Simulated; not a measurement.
# Tl7Hg4: checking an input

The cell (11 atoms) is Tl7Hg4 as a small cell with a point defect and displaced atoms (not relaxed).

Theory: DFT, PBE, PAW, plane waves, scalar-relativistic.

```yaml
crystal:
  lattice:
    - [0.121893, 7.663727, 5.918214]
    - [3.721095, -3.739518, 2.918401]
    - [3.869598, 3.874716, -2.93565]
  atoms:
    - { symbol: Hg, position: [0.132886, 0.112544, 0.879245] }
    - { symbol: Hg, position: [0.618539, 0.627228, 0.377111] }
    - { symbol: Hg, position: [0.382505, 0.373895, 0.61221] }
    - { symbol: Hg, position: [0.873871, 0.854301, 0.123329] }
    - { symbol: Tl, position: [0.331108, 0.833166, 0.481045] }
    - { symbol: Tl, position: [0.827182, 0.326651, 0.976635] }
    - { symbol: Tl, position: [0.076419, 0.25323, 0.434898] }
    - { symbol: Tl, position: [0.584126, 0.76854, 0.920772] }
    - { symbol: Tl, position: [0.170545, 0.675574, 0.021947] }
    - { symbol: Tl, position: [0.420916, 0.268233, 0.082813] }
    - { symbol: Tl, position: [0.915064, 0.756607, 0.582132] }
hamiltonian:
  xc: pbe
  pseudopotentials: { kind: paw }
basis:
  ecutwfc: 420
kpoints:
  mp_grid: { grid: [2, 4, 4] }
scf:
  occupations: { method: fixed }
  lower_state_search: "off"
  max_iter: 50
output:
  forces: true
  stress: true
```

Machine: 2 threads of Intel(R) Xeon(R) Platinum 8375C CPU @ 2.90GHz, on a shared host.

Q: Does the program run this input?

A: No, it refuses it: inconsistent input (scf.occupations.method, magnetization): a σ = 0 step fill (method: fixed, or a smearing width below the step floor) cannot realise an odd electron count (171) without a locked total moment — the per-k integer fill puts the same N_el/2 bands in each spin channel; set magnetization.spin_polarized: true with magnetization.spin_locking.lock_magnetization: hard and an odd magnetization.initial_magnetization (the unpaired electron then fills one channel), or use a smearing method with a finite width, such as fermi_dirac

Q: What has to change?

A: The setting at fault is “fixed occupations”: with Fermi–Dirac smearing of 0.1 eV and the automatic number of bands the same cell converges in 8 iterations, with no gap on the k-mesh. Changes that cure it: Fermi–Dirac smearing of 0.1 eV (8 iterations).
